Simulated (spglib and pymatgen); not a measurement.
Simulated powder pattern, Cu Kα, λ = 1.54184 Å (kinematic, ideal powder, no thermal factors, no anomalous dispersion; the 14 strongest lines at most, above 1 %, up to 2θ = 90°):

```tsv
2θ (°)	I/Imax (%)
23.13	47
23.95	100
28.86	8.6
33.22	27
33.80	16
33.85	23
34.45	13
41.90	10
49.03	18
50.61	6.8
54.45	9.7
54.84	11
55.31	7.6
55.72	8.9
```

### Question
Which structure gives this pattern?
A) WO3, P2₁/c (No. 14), a = 5.3058 Å, b = 5.2073 Å, c = 7.6932 Å, α = γ = 90.00°, β = 91.50°
B) WO3, P4/nmm, origin choice 1 (No. 129), a = b = 5.3250 Å, c = 3.9445 Å, α = β = γ = 90.00°
C) WO3, P6/mmm (No. 191), a = b = 7.4029 Å, c = 3.8064 Å, α = β = 90.00°, γ = 120.00°
D) WO3, Pm-3m (No. 221), a = b = c = 3.8062 Å, α = β = γ = 90.00°

### Answer
A, WO3, P2₁/c (No. 14), a = 5.3058 Å, b = 5.2073 Å, c = 7.6932 Å, α = γ = 90.00°, β = 91.50°

Other candidates: WO3, DFT-relaxed, Materials Project mp-19390; WO3, DFT-relaxed, Materials Project mp-19443; WO3, DFT-relaxed, Materials Project mp-545665.

The structure is the DFT-relaxed one (GGA, GGA+U or r2SCAN) of Materials Project entry mp-19033. By spglib and pymatgen, symprec 0.01 Å.
